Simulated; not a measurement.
IrRh:
```xyz
2
Lattice="1.3379 0.7724 4.3632 -1.3379 0.7724 4.3632 0.0000 -1.5449 4.3632" Properties=species:S:1:pos:R:3 pbc="T T T"
Ir     0.0000     0.0000     0.0000
Rh     0.0000     0.0000     6.5448
```

Relaxed with LDA. Special points in fractions of this cell's reciprocal vectors: Γ (0.000, 0.000, 0.000); T (0.500, 0.500, 0.500); H2 (0.812, 0.188, 0.500); H0 (0.500, -0.188, 0.188); L (0.500, 0.000, 0.000); S0 (0.344, -0.344, 0.000); S2 (0.656, 0.000, 0.344); F (0.500, 0.000, 0.500).

### Question
List the band energies nearest the Fermi level at these points for the unnamed program at the LDA level (PAW).

### Answer
In eV from the Fermi level; about four levels below and three above (degenerate sets whole), none deeper than 8.9 eV; … stands for higher levels left out; points with the same levels are listed once.

```tsv
k	below	above
Γ	-3.52 -3.52 -1.14 -1.14 -0.06	0.83 0.83 …
T	-1.17 -1.17 -0.71 -0.71	…
H2	-3.69 -3.28 -1.67 -1.61	0.29 0.61 6.13
L	-3.30 -3.19 -1.92 -1.72	0.52 1.42 3.72
S0	-3.89 -3.24 -1.84 -1.31	0.06 0.57 5.92
F	-6.78 -3.74 -3.69 -0.10	0.46 0.69 0.93
```

Space group R-3m. The workflow started from a Materials Project entry (that database holds measured and hypothetical structures alike); the Crystallography Open Database copy checked does not list it. With Ir and Rh taken as one species the cell has the higher symmetry Fm-3m, so it may be an ordered model of a mixed-site phase. Its standing as an ambient phase is unchecked. The LDA relaxation kept the symmetry of its start; of distortions, only those at the zone centre were tested. No spin polarisation was allowed. Scalar-relativistic: spin–orbit coupling is off unless named, which matters more the heavier the elements.

Potentials: the later of the program's two PAW sets.
